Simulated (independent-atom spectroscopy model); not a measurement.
## X-ray reflectivity of CuO / SrTiO₃

Model calculation of the specular X-ray reflectivity by Parratt recursion with Névot-Croce roughness and Henke factors; no beam divergence or background; θ is the grazing angle of incidence, not 2θ. Photon energy 8047.8 eV; layers from the top.

```csv
layer,density (g/cm³),thickness (nm),roughness of its top (nm)
CuO,5.61,21.2,0.16
SrTiO₃,5.12,substrate,0.45
```

```tsv
θ (°)	log₁₀ R
0.1	-0.01
0.15	-0.01
0.2	-0.01
0.25	-0.02
0.3	-0.04
0.35	-0.68
0.4	-1.20
0.45	-1.45
0.5	-1.80
0.55	-1.97
0.6	-2.09
0.65	-2.32
0.7	-2.51
0.75	-2.57
0.8	-2.68
0.85	-2.86
0.9	-2.98
0.95	-3.02
1	-3.11
1.05	-3.26
1.1	-3.35
1.15	-3.38
1.2	-3.46
1.25	-3.59
1.3	-3.66
1.35	-3.68
1.4	-3.75
1.45	-3.86
1.5	-3.93
1.55	-3.94
1.6	-4.00
1.65	-4.10
1.7	-4.16
1.75	-4.18
1.8	-4.22
1.85	-4.31
1.9	-4.38
1.95	-4.39
2	-4.43
2.05	-4.50
2.1	-4.57
2.15	-4.59
2.2	-4.62
2.25	-4.68
2.3	-4.74
2.35	-4.77
2.4	-4.79
2.45	-4.85
2.5	-4.91
2.55	-4.94
2.6	-4.96
2.65	-5.01
2.7	-5.06
2.75	-5.09
2.8	-5.12
2.85	-5.16
2.9	-5.21
2.95	-5.24
3	-5.26
3.05	-5.30
```

The reflectivity stays below one half from 0.35° on. Away from its ends the grid shows no minima deeper than 0.02 in log₁₀ R, and log₁₀ R is -5.3 at 3.05°.
